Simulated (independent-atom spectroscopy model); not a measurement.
## Photoelectron survey of SnH₈N₂Cl₆

Material: SnH₈N₂Cl₆, density 2.449 g/cm³ (from a DFT-relaxed cell). Peak areas are calculated for a homogeneous solid (computed cross sections, dipole angular factors, TPP-2M paths, tabulated binding energies of the elements, no chemical shifts). The TPP-2M gap parameter is set to 0, which shortens the paths if the solid is an insulator. At this photon energy non-dipole terms are ignored and TPP-2M is extrapolated. Listed are full shells bound by more than 14 eV, with kinetic energy above 150 eV and area above 1 % of the strongest (a doublet is listed only if both partners pass the cuts on binding and kinetic energy, and then whole if its stronger partner passes 1 %); Auger lines and the 2s levels of N, O and F are left out, and shallow levels are bands in real solids.

Input settings:

```yaml
task: "xps"
elements: ["Sn", "H", "N", "Cl"]
counts: [1, 8, 2, 6]
density: 2.449   # g/cm^3
photon_energy: 2984.3   # eV
source_analyser_angle: 45   # deg
valence_electrons: 64
tpp_gap_parameter: 0.0   # eV
```

Conditions: photon energy 2984.3 eV, 45° between source and analyser.

```
binding energy (eV)  assignment  relative intensity
               18.0       Cl 3s                 5.2
               23.9    Sn 4d5/2                 5.6
               24.9    Sn 4d3/2                 4.0
               83.6       Sn 4p                15.7
              137.1       Sn 4s                 5.1
              200.0    Cl 2p3/2                25.1
              202.0    Cl 2p1/2                13.0
              270.0       Cl 2s                46.1
              401.6        N 1s                 9.9
              484.9    Sn 3d5/2                40.1
              493.2    Sn 3d3/2                28.0
              714.6    Sn 3p3/2                47.6
              756.5    Sn 3p1/2                24.9
              884.7       Sn 3s                18.6
             2822.0       Cl 1s               100.0
```

Question: How do the shares of the listed intensity compare with the atomic fractions?

Answer: Sn: 48.8 % of the intensity, 5.9 % of the atoms; Cl: 48.7 % of the intensity, 35.3 % of the atoms; N: 2.6 % of the intensity, 11.8 % of the atoms. Subshell cross sections and mean free paths differ from peak to peak. No peak is listed for H (not excited, outside the range or under the cut).
